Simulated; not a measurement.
How far is this Zr4B from the hull?

Computed with DFT PBE, scalar-relativistic, plane waves, PAW. Settings: cutoff 420 eV, Γ-centred meshes spaced at most about 0.3 Å⁻¹, and about 0.25 Å⁻¹ or finer for metals (2π included), Gaussian smearing. No spin polarisation.

Energies over the elements count from the elements' standard structures at the same level, with no fitted energy shifts.

These are static total energies at zero pressure.

The competitors are the elements and 3 reference phases of this chemical system (from databases or known types: ZrB, ZrB12, ZrB2), relaxed at the same level; other known phases may be missing.

The candidate was reached from: Co4N type (Pm-3m).

```xyz
5
Lattice="4.7036 0.0000 0.0000 0.0000 4.7036 0.0000 0.0000 0.0000 4.7036" Properties=species:S:1:pos:R:3 pbc="T T T"
Zr    2.3518    0.0000    0.0000
Zr    0.0000    2.3518    0.0000
Zr    0.0000    0.0000    2.3518
Zr    2.3518    2.3518    2.3518
B     0.0000    0.0000    0.0000
```

**Question.** Is it stable, and against what?

**Answer.** Not stable. Its formation energy is -0.037 eV/atom. The lowest competing mixture at this composition is this:

```json
{"phase": "Zr", "space group": "-", "source": "element", "share of atoms": "0.7000", "ΔE_f (eV/atom)": "-0.0009"}
{"phase": "ZrB2", "space group": "P6/mmm (No. 191)", "source": "Materials Project", "share of atoms": "0.3000", "ΔE_f (eV/atom)": "-1.019"}
```

The lowest database cell of Zr (-0.0009) lies slightly below the reference, hence the non-zero entry.

The mixture lies at -0.306 eV/atom, and the candidate lies 0.27 eV/atom above it. The candidate matches no cell in the subsets of the Crystallography Open Database and the Materials Project at hand. A phase this far over the hull is unlikely to be made.
